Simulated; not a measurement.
# What DFT gives for NaS$_{2}$

```yaml
crystal:
  lattice:
    - [3.77483, 0.00000, 0.00000]
    - [0.00000, 3.77483, 0.00000]
    - [0.00000, 0.00000, 7.70158]
  atoms:
    - { symbol: S, position: [0.00000, 0.00000, 0.00000] }
    - { symbol: S, position: [0.50000, 0.50000, 0.00000] }
    - { symbol: S, position: [0.50000, 0.00000, 0.63000] }
    - { symbol: S, position: [0.00000, 0.50000, 0.37000] }
    - { symbol: Na, position: [0.50000, 0.00000, 0.27000] }
    - { symbol: Na, position: [0.00000, 0.50000, 0.73000] }
```

Method: r2SCAN, no spin polarisation; PAW, plane waves to 500 eV, 9×9×5 Γ-centred mesh, fermi-dirac occupations (width 0.0679 eV), atoms fixed.

(1) What do density and ELF say about some of the short contacts?

(2) Is it stable against the elements?

(3) Is there a gap?

(4) What does the stress say?

Origin: a known structure type with other elements, at an estimated volume, so it need not be a known compound. Caveats: many states at the Fermi level without spin polarisation, so a magnetic state may lie lower.

## Answers

(1) S–S at 2.67 Å: least valence density 0.33 e/Å³ and ELF 0.44 there. S–Na at 2.77 Å: least valence density 0.09 e/Å³ and ELF 0.02 there. These are pseudo-fields; inside the PAW spheres they differ from the all-electron ones.

(2) 0.08 eV an atom against the elements' usual phases (free molecules for gases, crystals otherwise, with no correction for O₂ or N₂), so at this geometry it isn't bound against them. Relaxing would lower it.

(3) It is a metal, with about 6.7 states/eV a cell as the mean within 0.25 eV of the Fermi level, mostly S p (97 %).

(4) The pressure is 1.0 GPa (compression positive), so with the atoms held at these fractions the cell would first expand. The principal stresses -1.0, -1.0, 5.1 GPa differ, so its shape would change too.

The run behind this (6 atoms in its input) took 69 s on one thread (processor not recorded). The program was a development build.
